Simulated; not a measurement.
hypothetical WSe$_{2}$ (rutile)

```
WSe2
1.0
    6.20644     0.00000     0.00000
    0.00000     6.20644     0.00000
    0.00000     0.00000     3.38441
W Se
2 4
Direct
  0.50000   0.50000   0.50000
  0.00000   0.00000   0.00000
  0.78635   0.78635   0.50000
  0.28635   0.71365   0.00000
  0.71365   0.28635   0.00000
  0.21365   0.21365   0.50000
```

This relaxed cell (volume V₀) is scaled evenly in all directions, its shape held. The atoms relax within the cell's symmetry.

Calculation: PBE (plane waves to 420 eV, PAW, scalar-relativistic). k mesh 8×8×14 (Γ-centred), Fermi-Dirac smearing 0.05 eV. Energies are smeared free energies. Compression counts positive. With the shape held, the modulus is that of even scaling; a crystal free to change shape is softer. Spin-orbit coupling is left out, though W is heavy. WSe2 is run without spin polarisation. WSe2 was placed on the rutile prototype; in this space group it isn't among the measured cells at hand, so it is a hypothetical phase, unless it forms under other conditions; the measured ambient cells at hand have space group No. 194. WSe2 was relaxed with its symmetry unable to fall. ΔE is measured from the relaxed starting cell. The last digit holds for this mesh only.

```csv
V (Å³/atom),ΔE (meV/atom)
18.251,277.0
18.947,164.8
19.642,86.4
20.337,35.8
21.033,8.4
21.728,0.0
22.423,7.3
23.118,27.2
23.814,57.2
24.509,withheld
25.204,138.1
```

Fit a third-order Birch-Murnaghan form (E₀, V₀, B₀, B₀′ free) to the given rows and predict ΔE at V = 24.509.

Least squares on the 10 given rows: ΔE = E₀ + (9V₀B₀/16)·y²·[2 + (B₀′ − 4)y], y = (V₀/V)^(2/3) − 1, with V₀ = 21.735 Å³/atom, B₀ = 109.5 GPa (160.2 GPa = 1 eV/Å³; the term in eV is multiplied by 1000), B₀′ = 5.39, E₀ = 0.52 meV/atom; root-mean-square residual 0.45 meV/atom. At 24.509 the fit gives 94.2 meV/atom; the calculation gives 94.9 meV/atom, so the interpolation is off by -0.7 (-0.7 %). For the pressure the fit gives -9.5 GPa against the computed -9.4 GPa.

(Under strain, the slope of the energy per volume gives the stress and its curvature an elastic modulus.)
